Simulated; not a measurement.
Input and command of a plane-wave DFT calculation:

```yaml
crystal:
  lattice:
    - [3.6971220908, 0.0, 0.0]
    - [0.0, 3.6971220908, 0.0]
    - [0.0, 0.0, 22.9749106701]
  atoms:
    - { symbol: Zr, position: [-0.5, -0.5, 0.0217628703] }
    - { symbol: S, position: [0.0, 0.0, 0.0217628703] }
    - { symbol: Zr, position: [-1.0, -1.0, 0.135550477] }
    - { symbol: S, position: [-0.5, -0.5, 0.135550477] }
    - { symbol: Zr, position: [-1.5, -1.5, 0.2493380838] }
    - { symbol: S, position: [-1.0, -1.0, 0.2493380838] }
    - { symbol: Zr, position: [-2.0, -2.0, 0.3631256906] }
    - { symbol: S, position: [-1.5, -1.5, 0.3631256906] }
    - { symbol: Zr, position: [-1.0, -1.0, 0.5198183564] }
    - { symbol: Si, position: [-0.5, -0.5000198567, 0.5496475927] }
    - { symbol: Si, position: [-1.0, -1.5001700427, 0.6180394597] }
    - { symbol: Zr, position: [-0.5, -1.0001898995, 0.6478686959] }
    - { symbol: Zr, position: [-1.0, -1.5001158524, 0.7383256371] }
    - { symbol: Si, position: [-0.5, -1.0001357091, 0.7681548734] }
    - { symbol: Si, position: [-1.0, -2.0002858951, 0.8365467404] }
    - { symbol: Zr, position: [-0.5, -1.5003057519, 0.8663759766] }
basis:
  ecutwfc: 420
kpoints:
  mp_grid: { grid: [9, 9, 2] }
hamiltonian:
  xc: pbe
scf:
  occupations: { method: gaussian, width: 0.1 }
output:
  forces: true
  stress: true
  eigenvalues: true
  populations: true
relax:
  adjacent_minimum: "off"
  f_tol: 0.02
  max_steps: 70
  cell: { fix: [a, b, gamma, alpha, beta], stress_tol: 0.15 }
```

```bash
dft run input.yaml --threads 4 --pin off --max-ram 10240MiB --backend cpu --events-out ev --progress --plain --runs-dir out
```

Processor: Intel(R) Xeon(R) Platinum 8375C CPU @ 2.90GHz (Ice Lake), 4 threads, on a host shared with other jobs.

Q: Estimate time, memory and problem size.

A: About 10 min on 4 threads of Intel(R) Xeon(R) Platinum 8375C CPU @ 2.90GHz (Ice Lake), on a shared host, peak memory 1.7 GiB. It solves 84 bands at 50 k points (the mesh reduced by symmetry) with about 5639 plane waves (on the last cell), in 117 SCF iterations over 15 ionic steps.
